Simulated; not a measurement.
**Relaxation of Zn5HgO6**

Computed with an electronic-structure code, DFT PBE, scalar-relativistic, plane waves, PAW. (420 eV cutoff, 6×6×6 k-mesh, Gaussian smearing of 0.10 eV, no spin polarisation)

What was changed: 1 of 6 Zn sites taken by Hg, cell and atoms relaxed.

Spin–orbit coupling is left out, which can shift energies with elements as heavy as these.

Command:

```bash
dft run input.yaml --threads 2 --pin off --max-ram 5120MiB --backend cpu --events-out ev --progress --plain --runs-dir out
```

Input:

```yaml
crystal:
  lattice:
    - [0.0, 0.0, -5.3887888985]
    - [-5.0508804604, -2.9161271934, 0.0]
    - [0.0, 5.8322543869, 0.0]
  atoms:
    - { symbol: Zn, position: [0.5015971488, 0.3333333333, 0.3333333333] }
    - { symbol: Zn, position: [0.5015971488, 0.6666666667, 1.0] }
    - { symbol: Zn, position: [0.5015971488, 1.0, 0.6666666667] }
    - { symbol: Hg, position: [1.0015971488, 0.6666666667, 0.6666666667] }
    - { symbol: Zn, position: [1.0015971488, 0.0, 0.3333333333] }
    - { symbol: Zn, position: [1.0015971488, 0.3333333333, 1.0] }
    - { symbol: O, position: [0.1180928512, 0.3333333333, 0.3333333333] }
    - { symbol: O, position: [0.1180928512, 0.6666666667, 1.0] }
    - { symbol: O, position: [0.1180928512, 1.0, 0.6666666667] }
    - { symbol: O, position: [0.6180928512, 0.6666666667, 0.6666666667] }
    - { symbol: O, position: [0.6180928512, 0.0, 0.3333333333] }
    - { symbol: O, position: [0.6180928512, 0.3333333333, 1.0] }
basis:
  ecutwfc: 420
kpoints:
  mp_grid: { grid: [6, 6, 6] }
hamiltonian:
  xc: pbe
scf:
  occupations: { method: gaussian, width: 0.1 }
output:
  forces: true
  stress: true
  eigenvalues: true
relax:
  adjacent_minimum: "off"
  f_tol: 0.015
  max_steps: 60
  cell: { stress_tol: 0.15 }
```

F is the free energy. 

Steps:

```csv
step,F − F(1) (eV),largest force component (eV/Å),V (Å³/atom),P (GPa)
1,0.0000,3.494,13.229,3.39
2,-1.2574,0.978,13.458,-1.95
3,-1.4709,0.105,12.995,1.79
4,-1.4775,0.050,13.178,-0.05
5,-1.4780,0.005,13.173,0.01
6,-1.4757,0.005,13.173,0.01
```

Relaxed structure:

```xyz
12
Lattice="0.0000 0.0000 -5.4121 -5.0294 -2.9037 0.0000 0.0000 5.8074 0.0000" Properties=species:S:1:pos:R:3 pbc="T T T"
Zn   -1.6298    0.9410   -2.7090
Zn   -3.3529    3.9255   -2.7090
Zn   -5.0761    0.9410   -2.7090
Hg   -3.3529    1.9358   -5.4303
Zn    0.0000    1.9358   -5.3902
Zn   -1.6765    4.8395   -5.3902
O    -1.4799    0.8544   -0.7180
O    -3.3529    4.0986   -0.7180
O    -5.2260    0.8544   -0.7180
O    -3.3529    1.9358   -3.0960
O     0.0000    1.9358   -3.3858
O    -1.6765    4.8395   -3.3858
```

The structure is trigonal, space group P31m (No. 157). The conventional cell has a = 5.807 Å, b = 5.807 Å, c = 5.412 Å, α = 90.00°, β = 90.00°, γ = 120.00°. Around Zn (site symmetry m) lie 4 O at 2.00 to 2.03 Å. Hg (site symmetry 3m) is surrounded by 4 O at 2.27 to 2.33 Å. Around Zn (site symmetry 3) lie 4 O at 1.98 to 2.00 Å. O (site symmetry m) has 3 Zn at 1.98 to 2.00 Å as nearest neighbours. O (site symmetry 3m) has 3 Zn at 2.03 Å as nearest neighbours. O (site symmetry 3) is surrounded by 4 Zn at 2.00 to 2.03 Å.

The run converged. The run took 2.7 min on 2 threads of Arm Neoverse V1, with other jobs on the host, peak memory 0.63 GiB.